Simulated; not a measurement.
BPO$_{4}$:
```yaml
crystal:
  lattice:
    - [-2.17577, 2.17577, 3.32981]
    - [2.17577, -2.17577, 3.32981]
    - [2.17577, 2.17577, -3.32981]
  atoms:
    - { symbol: B, position: [0.25000, 0.75000, 0.50000] }
    - { symbol: P, position: [0.00000, 0.00000, 0.00000] }
    - { symbol: O, position: [0.26561, 0.38551, 0.39732] }
    - { symbol: O, position: [0.61449, 0.01181, 0.88010] }
    - { symbol: O, position: [0.98819, 0.86829, 0.60268] }
    - { symbol: O, position: [0.13171, 0.73439, 0.11990] }
```

Relaxed with r²SCAN. Special points in fractions of this cell's reciprocal vectors: Γ (0.000, 0.000, 0.000); X (0.000, 0.000, 0.500); P (0.250, 0.250, 0.250); N (0.000, 0.500, 0.000); M (0.500, 0.500, -0.500); S (0.357, 0.643, -0.357); S0 (-0.357, 0.357, 0.357); R (-0.213, 0.213, 0.500); G (0.500, 0.500, -0.213).

**Question.** List the band energies nearest the valence-band maximum at these points for the unnamed program at the r²SCAN level (PAW).

**Answer.** In eV from the valence-band maximum; about four levels below and three above (degenerate sets whole), none deeper than 8.9 eV; points with the same levels are listed once.

```csv
k,below,above
Γ,-1.21 -1.21 -1.09 -0.21 -0.21,8.26 9.46 11.87 11.87
X,-0.95 -0.56 -0.14 -0.14,10.69 10.85 11.06
P,-1.08 -0.57 -0.29 -0.26,10.66 10.71 11.03
N,-1.48 -0.77 -0.38 -0.02,10.06 10.81 11.24
M,-2.19 -1.98 0.00 0.00,10.61 10.61 10.91
S,-1.41 -1.22 -0.25 -0.13,10.15 10.58 11.37
R,-1.06 -0.76 -0.31 -0.17,10.46 10.72 11.14
```

Space group I-4. The workflow started from a Materials Project entry (that database holds measured and hypothetical structures alike); the Crystallography Open Database files this formula in space group No. 82, but the cells were not matched. Whether it is the stable phase at ambient conditions was not checked. The cell was relaxed with r²SCAN under the symmetry of its start; whether a distortion lowers the energy is not shown.

Potentials: the later of the program's two PAW sets.
